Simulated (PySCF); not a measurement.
# Data sheet of HZn (SMILES [ZnH], multiplicity 2)

| quantity | value | level | conditions |
|---|---|---|---|
| dipole moment | 0.47 D | PBE/def2-TZVPD, PySCF | [1] |
| dipole moment | 0.59 D | r2SCAN/def2-TZVPD, PySCF | [1] |
| dipole moment | 0.61 D | ωB97X/def2-TZVPD, PySCF | [1] |
| mean static polarisability | 40.0 bohr³ | PBE/def2-TZVPD, PySCF | [1] |
| mean static polarisability | 39.7 bohr³ | r2SCAN/def2-TZVPD, PySCF | [1] |
| mean static polarisability | 40.9 bohr³ | ωB97X/def2-TZVPD, PySCF | [1] |

[1] gas phase, geometry B3LYP-D3(BJ)/def2-TZVPD.

Each value carries the errors of the level beside it; levels differ from row to row.
